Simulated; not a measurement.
Input file for the program:

Input:
```yaml
crystal:
  lattice:
    - [-2.16592, 2.16592, 1.24346]
    - [2.16592, -2.16592, 1.24346]
    - [2.16592, 2.16592, -1.24346]
  atoms:
    - { symbol: C, position: [0.17916, 0.17916, 0.35832] }
    - { symbol: C, position: [0.82084, 0.17916, 0.0] }
    - { symbol: C, position: [0.17916, 0.82084, 0.0] }
    - { symbol: C, position: [0.82084, 0.82084, 0.64168] }
kpoints:
  mp_grid: { grid: [11, 11, 11] }
basis: { xc_grid: 2 }
hamiltonian:
  xc: lda
  pseudopotentials: { kind: paw }
scf:
  occupations: { method: gaussian, width: 0.05 }
relax:
  f_tol: 0.02
  max_steps: 150
  cell: {}
output: { eigenvalues: true }
```

Output (shortened):

```
Pseudopotential: C, paw, valence charge 4
Functional definition: SPW92
Crystal: 4 atoms, lattice volume = 23.333 Å³
Basis set: ecut = 420 eV, 485 PW (Γ), exchange–correlation on 48×48×48 points (8 copies of the dense FFT grid, shifted against one another)
Bands: 12, of which v1, the nominal top of the filled ones, is band 8 counted from 1 (7 counted from 0)
Symmetry: 16 space group operations
Space group: I4/mmm (ITA 139), of the structure as read, at distance tolerance 2.9e-5 Å
k-points: 126 of 1331
SCF 1 converged in 6 iterations: F = -971.082046 eV  dr2 = 2.31e-11
relax step   1: F+E_penalty+E_count = -971.08204633 eV  Δ(F+E_penalty+E_count) = +0.000e0 eV  max|allowed force component| = 4.168e-1 eV/Å  Δτ_max = 0.0000 Å  P = -0.830 GPa  Ω = 23.333 Å³  (6 SCF iters, dr2 threshold 1.00e-7 eV, accepted)
Crystal: 4 atoms, lattice volume = 23.284 Å³
SCF 2 converged in 4 iterations: F = -971.088562 eV  dr2 = 2.35e-8
relax step   2: F+E_penalty+E_count = -971.08856203 eV  Δ(F+E_penalty+E_count) = -6.516e-3 eV  max|allowed force component| = 1.946e-1 eV/Å  Δτ_max = 0.0043 Å  P = -0.238 GPa  Ω = 23.284 Å³  energy of the carried Pulay correction = +3.802e-4 eV  (4 SCF iters, …
Crystal: 4 atoms, lattice volume = 23.259 Å³
Basis set: ecut = 420 eV, 461 PW (Γ), exchange–correlation on 48×48×48 points (8 copies of the dense FFT grid, shifted against one another)
SCF 3 converged in 4 iterations: F = -971.091047 eV  dr2 = 6.74e-8
relax step   3: F+E_penalty+E_count = -971.09104691 eV  Δ(F+E_penalty+E_count) = -2.485e-3 eV  max|allowed force component| = 4.340e-2 eV/Å  Δτ_max = 0.0036 Å  P = +0.284 GPa  Ω = 23.259 Å³  energy of the carried Pulay correction = +5.743e-4 eV  (4 SCF iters, …
Crystal: 4 atoms, lattice volume = 23.275 Å³
SCF 4 converged in 3 iterations: F = -971.091434 eV  dr2 = 1.63e-7
relax step   4: F+E_penalty+E_count = -971.09143371 eV  Δ(F+E_penalty+E_count) = -3.868e-4 eV  max|allowed force component| = 1.680e-3 eV/Å  Δτ_max = 0.0005 Å  P = -0.087 GPa  Ω = 23.275 Å³  energy of the carried Pulay correction = +4.553e-4 eV  (3 SCF iters, …
Crystal: 4 atoms, lattice volume = 23.270 Å³
SCF 5 converged in 3 iterations: F = -971.091470 eV  dr2 = 1.78e-9
relax step   5: F+E_penalty+E_count = -971.09146971 eV  Δ(F+E_penalty+E_count) = -3.601e-5 eV  max|allowed force component| = 2.467e-4 eV/Å  Δτ_max = 0.0000 Å  P = +0.001 GPa  Ω = 23.270 Å³  energy of the carried Pulay correction = +4.899e-4 eV  (3 SCF iters, …
Crystal: 4 atoms, lattice volume = 23.270 Å³
SCF 6 converged in 3 iterations: F = -971.090963 eV  dr2 = 1.58e-11
relax step   6: F+E_penalty+E_count = -971.09096334 eV  Δ(F+E_penalty+E_count) = +5.064e-4 eV  max|allowed force component| = 2.717e-4 eV/Å  Δτ_max = 0.0000 Å  P = -0.026 GPa  Ω = 23.270 Å³  stress off target by 8.17e-2 GPa  SCF on the basis re-selected at …
Crystal: 4 atoms, lattice volume = 23.269 Å³
SCF 7 converged in 2 iterations: F = -971.090973 eV  dr2 = 8.56e-9
relax step   7: F+E_penalty+E_count = -971.09097259 eV  Δ(F+E_penalty+E_count) = -9.252e-6 eV  max|allowed force component| = 2.958e-5 eV/Å  Δτ_max = 0.0000 Å  P = -0.001 GPa  Ω = 23.269 Å³  energy of the carried Pulay correction = +8.873e-6 eV  (2 SCF iters, …
Crystal: 4 atoms, lattice volume = 23.269 Å³
SCF 8 converged in 3 iterations: F = -971.090968 eV  dr2 = 1.06e-11
relax step   8: F+E_penalty+E_count = -971.09096752 eV  Δ(F+E_penalty+E_count) = +5.066e-6 eV  max|allowed force component| = 6.227e-6 eV/Å  Δτ_max = 0.0000 Å  P = -0.001 GPa  Ω = 23.269 Å³  stress off target by 1.50e-3 GPa  SCF on the basis re-selected at …
SCF converged after 3 iterations
Stability not checked: this state was not tested for a lower state beside it, because too few of the mixer's solves of this state at the end of the SCF gave a …
Free energy (F): -971.090968 eV
Harris-Foulkes:  -971.090968 eV  (|F-HF|=2.27e-12)
Internal energy: -971.090968 eV  (E = F + TS)
E sigma→0 (E₀):  -971.090968 eV
Fermi energy:    14.069739 eV
--- Per-component energies (eV) ---
  E_band       = 58.915732
  E_kinetic    = 371.251396
  E_local      = -285.080496  (includes V_loc(G=0)·N_el)
  E_nonlocal   = 111.741141
  E_hartree    = 66.240421
  E_xc         = -193.735631
  E_vxc        = -241.158641  (∫ρ·V_xc dr)
  E_paw        = -367.219743  (= ΣΔE_a)
  E_vpaw       = -30.318544  (= ΣTr[D̂ρ^β])
  E_aug_tail   = 0.000041  (compensation charges beyond the density's cutoff)
  E_ewald      = -674.539427
  E_core_change = 0.251330  (= ΣΔE_core)
  E_smearing   =  0.000000  (= −TS)
  E_closure    = 0.000000  (closes the sum)
  Σ components = -971.090968   (vs F -971.090968, Δ=0.00e0)
--- Forces (eV/Å), atoms counted from 1 ---
  atom   1  C     -0.00000623    -0.00000623     0.00000000
  atom   2  C     -0.00000623     0.00000623     0.00000000
  atom   3  C      0.00000623    -0.00000623     0.00000000
  atom   4  C      0.00000623     0.00000623     0.00000000
  max |Σ_I F_I| component: 2.60e-17 eV/Å
--- Stress (GPa, compression-positive) ---
       -0.000438       0.000000       0.000000
        0.000000      -0.000438       0.000000
        0.000000       0.000000      -0.001502
  P = ⅓ Tr σ = -0.0008 GPa (-0.008 kbar)
--- Band table (eV; the first three rows and the last of 126) ---
  k-point 0: bands = ["-8.7411", "1.2324", "3.3288", "3.3288", "5.3632", "9.5177", "9.5177", "11.9685", "17.3272", "17.6751", "17.6751", "21.5669"]
  k-point 1: bands = ["-8.6426", "0.5348", "3.4160", "3.4308", "5.9939", "9.4172", "9.4983", "11.5486", "17.4391", "17.6162", "17.9730", "21.2728"]
  k-point 2: bands = ["-8.3493", "-0.8283", "3.5629", "3.7349", "7.2003", "9.1731", "9.4514", "10.5462", "17.0557", "18.4292", "18.5680", "20.9622"]
  k-point 125: bands = ["-4.2243", "-3.3329", "-2.7286", "1.6238", "6.4564", "12.1273", "12.6784", "12.7953", "17.7642", "19.5016", "22.5095", "23.2969"]
--- Relaxed structure (6 steps of the walk, 6 accepted, 2 SCFs on fresh bases) ---
  F+E_penalty+E_count = -971.09096752 eV   max|allowed force component| = 6.227e-6 eV/Å   (the final SCF, on the basis selected at the relaxed cell)
  cell:  # Å, volume = 23.2689 Å³
    - [-2.164340809299567, 2.164340809299567, 1.241838506500587]
    - [2.164340809299567, -2.164340809299567, 1.241838506500587]
    - [2.164340809299567, 2.164340809299567, -1.241838506500587]
  atoms:
    - { symbol: C, position: [0.180363018519631, 0.180363018519631, 0.360726037039262] }
    - { symbol: C, position: [0.819636981480369, 0.180363018519631, 0.0] }
    - { symbol: C, position: [0.180363018519631, 0.819636981480369, 0.0] }
    - { symbol: C, position: [0.819636981480369, 0.819636981480369, 0.6392739629607381] }
```

Cost: very roughly 30 core-seconds on shared cores.

The start of the workflow was typed in or built on a structure type; the Crystallography Open Database copy checked does not list it. It is not the phase usual at ambient conditions (space group No. 194, 227). Symmetry was held in the LDA relaxation; its stability against distortions is not shown here.

Potentials: the later of the program's two PAW sets.

The program is a plane-wave DFT code.
